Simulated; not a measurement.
Input file for the program:

Input:
```yaml
crystal:
  lattice:
    - [1.8919155062, 1.0922979268, 3.3695209544]
    - [-1.8919155062, 1.0922979268, 3.3695209544]
    - [0.0, -2.1845958536, 3.3695209544]
  atoms:
    - { symbol: As, position: [0.2303376239, 0.2303376239, 0.2303376239] }
    - { symbol: As, position: [0.7696623761, 0.7696623761, 0.7696623761] }
kpoints:
  mp_grid: { grid: [13, 13, 13] }
  band_path:
    path:
      - [[0.0, 0.0, 0.0], [0.5, 0.5, 0.5], [0.7632758331, 0.2367241669, 0.5]]  # Γ-T-H_2
      - [[0.5, -0.2367241669, 0.2367241669], [0.5, 0.0, 0.0], [0.0, 0.0, 0.0], [0.3683620834, -0.3683620834, 0.0]]  # H_0-L-Γ-S_0
      - [[0.6316379166, 0.0, 0.3683620834], [0.5, 0.0, 0.5], [0.0, 0.0, 0.0]]  # S_2-F-Γ
    npoints: 16
basis: { xc_grid: 2 }
hamiltonian:
  xc: pbe
  dispersion: d3bj
  pseudopotentials: { paw: { folder: ./paw }, kind: paw }
scf:
  n_extra_bands: 8
  convergence: { dr2_threshold: 0.0000000001 }
  occupations: { method: gaussian, width: 0.05 }
checkpoint: { write: metal.run }
output:
  forces: true
  stress: true
  eigenvalues: true
  cutoff_correction: 700 eV
  dos:
    e_range: [-15.0, 12.0]
    de: 0.05
    nscf_kmesh: { grid: [20, 20, 20] }
    projected: { site_lists: { cell: [As] } }
```

Output (shortened):

```
Pseudopotential: As, paw, valence charge 15
Functional definition: PBE
Crystal: 2 atoms, lattice volume = 41.779 Å³
Basis set: ecut = 420 eV, 821 PW (Γ), exchange–correlation on 54×54×54 points (8 copies of the dense FFT grid, shifted against one another)
Bands: 23, of which v1, the nominal top of the filled ones, is band 15 counted from 1 (14 counted from 0)
Symmetry: 12 space group operations
Space group: R-3m (ITA 166), of the structure as read, at distance tolerance 3.5e-5 Å
k-points: 231 of 2197
SCF iter   1: F=—  HF=-9713.119676 eV  |F-HF|=—  |Δ(HF+E_count)|=         —  Δρ=2.28e-2  dr2=1.37e-1  ethr=3.10e-3  ⟨swp⟩=5.6  Hψ=24484  notcnv=0  defer=8
preconditioner: auto → Kerker (q_TF=auto, 2.582 Å⁻¹)
SCF iter   2: F=—  HF=-9713.120208 eV  |F-HF|=—  |Δ(HF+E_count)|=   5.32e-4  Δρ=1.48e-2  dr2=6.19e-2  ethr=4.56e-4  ⟨swp⟩=2.0  Hψ=8101  notcnv=0  defer=702
SCF iter   3: F=—  HF=-9713.121010 eV  |F-HF|=—  |Δ(HF+E_count)|=   8.03e-4  Δρ=1.92e-3  dr2=2.12e-3  ethr=2.06e-4  ⟨swp⟩=2.0  Hψ=5742  notcnv=0  defer=707
SCF iter   4: F=—  HF=-9713.120742 eV  |F-HF|=—  |Δ(HF+E_count)|=   2.69e-4  Δρ=1.17e-3  dr2=6.90e-4  ethr=7.06e-6  ⟨swp⟩=2.0  Hψ=8668  notcnv=0  defer=707
SCF iter   5: F=—  HF=-9713.121061 eV  |F-HF|=—  |Δ(HF+E_count)|=   3.20e-4  Δρ=4.61e-4  dr2=1.21e-4  ethr=2.30e-6  ⟨swp⟩=2.8  Hψ=7682  notcnv=0  defer=707
SCF iter   6: F=—  HF=-9713.121148 eV  |F-HF|=—  |Δ(HF+E_count)|=   8.68e-5  Δρ=9.36e-5  dr2=4.81e-6  ethr=4.03e-7  ⟨swp⟩=2.0  Hψ=5762  notcnv=0  defer=707
SCF iter   7: F=—  HF=-9713.121154 eV  |F-HF|=—  |Δ(HF+E_count)|=   5.97e-6  Δρ=2.11e-5  dr2=1.29e-7  ethr=1.60e-8  ⟨swp⟩=2.6  Hψ=7619  notcnv=0  defer=707
SCF iter   8: F=—  HF=-9713.121154 eV  |F-HF|=—  |Δ(HF+E_count)|=   7.27e-8  Δρ=4.18e-6  dr2=6.41e-9  ethr=4.31e-10  ⟨swp⟩=2.0  Hψ=5763  notcnv=0  defer=707
SCF iter  10: F=-9713.121154 eV  HF=-9713.121154 eV  |F-HF|=3.09e-11  |Δ(HF+E_count)|=  3.22e-10  Δρ=4.23e-7  dr2=8.14e-11  ethr=1.00e-12  ⟨swp⟩=7.5  Hψ=26367  notcnv=0
SCF 1 converged in 10 iterations: F = -9713.121154 eV  dr2 = 8.14e-11
NSCF: frozen V_eff on 115 k-points
NSCF: frozen V_eff on 781 k-points
SCF converged after 10 iterations
Free energy (F): -9713.121154 eV
Harris-Foulkes:  -9713.121154 eV  (|F-HF|=3.09e-11)
Internal energy: -9713.120982 eV  (E = F + TS)
E sigma→0 (E₀):  -9713.121068 eV
Entropy (-TS):   -0.000172 eV (-0.086 meV/atom)
Estimated correction to a cutoff of 700 eV: -0.001347 eV
Fermi energy:    10.732240 eV
--- Per-component energies (eV) ---
  E_band       = -470.483564
  E_kinetic    = 193.636826
  E_local      = -3780.531439  (includes V_loc(G=0)·N_el)
  E_nonlocal   = -785.678405
  E_hartree    = 2137.182707
  E_xc         = -140.669502
  E_vxc        = -147.298511  (∫ρ·V_xc dr)
  E_paw        = -4027.003165  (= ΣΔE_a)
  E_vpaw       = -224.977349  (= ΣTr[D̂ρ^β])
  E_aug_tail   = -0.000010  (compensation charges beyond the density's cutoff)
  E_ewald      = -3309.191454
  E_disp       = -0.866540  (pairwise vdW)
  E_smearing   = -0.000172  (= −TS)
  E_closure    =  0.000000  (closes the sum)
  Σ components = -9713.121154   (vs F -9713.121154, Δ=0.00e0)
  [band-id]    e_kinetic+e_local+e_nonlocal+2·e_hartree+e_vxc+e_vpaw+e_augmentation_tail = -470.483474   (vs E_band -470.483564, Δ=9.04e-5)
--- Forces (eV/Å), atoms counted from 1 ---
  atom   1  As     0.00000000     0.00000000     0.00053928
  atom   2  As     0.00000000     0.00000000    -0.00053928
  max |Σ_I F_I| component: 2.02e-18 eV/Å
--- Stress (GPa, compression-positive) ---
        0.000259       0.000000       0.000000
        0.000000       0.000259       0.000000
        0.000000       0.000000       0.004934
  P = ⅓ Tr σ = 0.0018 GPa (0.018 kbar)
--- Band table (eV; the first three rows and the last of 231) ---
  k-point 0: bands = ["-25.6736", "-25.6736", "-25.6300", "-25.6300", "-25.6024", "-25.5644", "-25.5644", "-25.5526", "-25.5187", "-25.5187", "-4.4770", "5.0568", "8.2581", "8.5756", "8.5756", "12.7794", "13.7802", "13.7802", "17.1815", "17.1815", "17.5604", …
  k-point 1: bands = ["-25.6726", "-25.6718", "-25.6293", "-25.6288", "-25.6018", "-25.5653", "-25.5648", "-25.5537", "-25.5203", "-25.5198", "-4.3969", "4.7171", "8.2863", "8.5361", "8.6437", "12.8452", "13.5913", "13.6461", "16.7455", "17.1200", "17.2259", …
  k-point 2: bands = ["-25.6699", "-25.6667", "-25.6274", "-25.6253", "-25.6001", "-25.5677", "-25.5657", "-25.5568", "-25.5248", "-25.5231", "-4.1576", "3.8753", "8.2355", "8.4353", "8.9015", "12.7401", "13.1739", "13.2484", "16.3333", "17.0360", "17.3328", …
  k-point 230: bands = ["-25.6546", "-25.6539", "-25.6221", "-25.6215", "-25.5944", "-25.5692", "-25.5686", "-25.5601", "-25.5409", "-25.5404", "-2.7360", "0.3173", "7.8744", "8.6925", "10.2770", "11.1708", "11.3496", "13.0377", "18.8283", "20.9903", …
```

Cost: roughly 50 core-seconds on shared cores.

The cell was relaxed with PBE+D3(BJ) under the symmetry of its start. Scalar-relativistic: spin–orbit coupling is off unless named, which matters more the heavier the elements.

Potentials: the earlier of the program's two PAW sets.

The program is a plane-wave DFT code.
